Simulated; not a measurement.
ZnS (rock salt, Fm-3m) at seven volumes, LDA (plane waves, PAW), scaled uniformly. One row is withheld.

```tsv
V (Å³/atom)	P (GPa)
13.932	12.55
14.391	7.65
14.850	3.51
15.310	-0.01
15.769	?
16.228	-5.51
16.688	-7.65
```

Task: Fit the shown pressures and predict the withheld one.

Result: Third-order Birch–Murnaghan: P = (3/2)B₀(x^(7/2) − x^(5/2))[1 + (3/4)(B′ − 4)(x − 1)] with x = (V₀/V)^(2/3). Least squares on the six rows gives V₀ = 15.309 Å³/atom, B₀ = 107.7 GPa, B′ = 4.50. At V = 15.769, x = 0.9805 and P = -2.98 GPa. The run itself gave -2.99 GPa.

This is a known high-pressure phase of the composition, computed here at zero pressure and temperature. The cell was relaxed with LDA under the symmetry of its start; whether a distortion lowers the energy is not shown.

Potentials: the earlier of the program's two PAW sets. The files were generated under PBE; for other functionals the program regenerates the frozen cores, and for LDA and PBEsol the local potential too.
